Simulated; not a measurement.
# Property card for two-dimensional W$_{2}$H$_{2}$NO$_{2}$

W$_{2}$H$_{2}$NO$_{2}$:
```
CELL_PARAMETERS angstrom
      3.01089     0.00000     0.00000
     -1.50545     2.60751     0.00000
      0.00000     0.00000    41.00000
ATOMIC_POSITIONS crystal
  H  0.00000 0.00000 0.41078
  O  0.00000 0.00000 0.43481
  W  0.66667 0.33333 0.47083
  N  0.00000 0.00000 0.50000
  W  0.33333 0.66667 0.52917
  O  0.00000 0.00000 0.56519
  H  0.00000 0.00000 0.58922
```
Free-standing layer in the xy plane with vacuum along z and no interaction between images.

Method: PBE in a plane-wave PAW code. Lattice and atoms are relaxed at this level; other levels are named.

### Structure

| Property | Result |
|---|---|
| In-plane lattice | a = 3.011 Å |
| Distance between the outermost nuclei | 7.32 Å |

### Electronic structure

| Item | Result |
|---|---|
| Electronic character | metallic |
| Work function | 2.24 eV |
| Gap with spin–orbit coupling | none |

### Phonons

| Property | Value |
|---|---|
| Highest zone-centre frequency | 3371 cm⁻¹ |
| Dynamical stability at Γ | not settled: a degenerate pair of optical modes is weakly imaginary (14i cm⁻¹) |

Space group P-3m1 (M2XT2 MXene (hcp sites)-type). The layer was typed in or built on a layer type; whether it exists free-standing was not checked. The cell was relaxed with PBE under the symmetry of its start. The workflow began spin-polarised and lost its moments. No Hubbard U is applied. As this level gives no gap, phonon frequencies hold no LO–TO term and depend on the k-mesh and smearing (Fermi–Dirac, 0.1 eV here). Spin–orbit coupling is left out wherever it is not named.

Potentials: the later of the program's two PAW sets.
